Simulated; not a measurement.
YOF in space group R-3m (No. 166; Y on 6c, O on 6c, F on 6c) at seven volumes, DFT-PBEsol with PAW potentials, shape and atoms relaxed at each. One row is withheld.

| V (Å³/atom) | P (GPa) | gap on the k-mesh (eV) |
|---|---|---|
| 11.737 | 16.88 | 5.10 |
| 12.124 | 10.28 | 5.05 |
| 12.511 | ? | ? |
| 12.898 | 0.00 | 4.96 |
| 13.285 | -3.93 | 4.91 |
| 13.672 | -7.09 | 4.87 |
| 14.058 | -9.31 | 4.85 |

Fit the shown pressures and predict the withheld one.

Third-order Birch–Murnaghan: P = (3/2)B₀(x^(7/2) − x^(5/2))[1 + (3/4)(B′ − 4)(x − 1)] with x = (V₀/V)^(2/3). Least squares on the six rows gives V₀ = 12.893 Å³/atom, B₀ = 139.1 GPa, B′ = 5.57. At V = 12.511, x = 1.0203 and P = 4.55 GPa. The run itself gave 4.70 GPa.

Do the same for the gap.

A parabola in y = ln(V/V₀) gives E_g = 4.95 + (-1.4)y + (2)y² eV; at y = -0.0301 that is 5.00 eV. The run gave 5.01 eV.

The first step of the workflow began from a Materials Project structure, measured or hypothetical; the Crystallography Open Database files this formula in space group No. 166, but the cells were not matched. Whether it is the stable phase at ambient conditions was not checked. The cell was relaxed with PBEsol under the symmetry of its start; its stability against distortions is not shown here. The run is not spin-polarised. Spin–orbit coupling is left out wherever it is not named.

Potentials: the earlier of the program's two PAW sets. The files were generated under PBE; for other functionals the program regenerates the frozen cores, and for LDA and PBEsol the local potential too.
